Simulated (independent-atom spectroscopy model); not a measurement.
Simulated ion backscattering from a thin film (Rutherford cross sections with L'Ecuyer screening, mean atomic weights, no energy loss or resonances); ideal resolution, and atoms about as light as the ion give no peak. Conditions: 2 MeV ⁴He ions, scattering angle 160°.

Q: Which composition gives this spectrum?

```csv
energy (keV),relative intensity
1229,7.6
1343,5.4
1732,100.0
```

In this model the signal per atom, relative to the largest, is 0.114 for the peak at 1229, 0.162 for the peak at 1343, 1.00 for the peak at 1732.

A. K₂Ag₂S
B. K₂Ag₃S
C. K₂Ag₄S₃
D. KAg₃S₂

A: D. Assignments: 1229 S, 1343 K, 1732 Ag. Intensity over signal per atom gives S 7.6/0.114 ≈ 67, K 5.4/0.162 ≈ 33, Ag 100.0/1.00 ≈ 100, in the ratio 2 : 1 : 3.
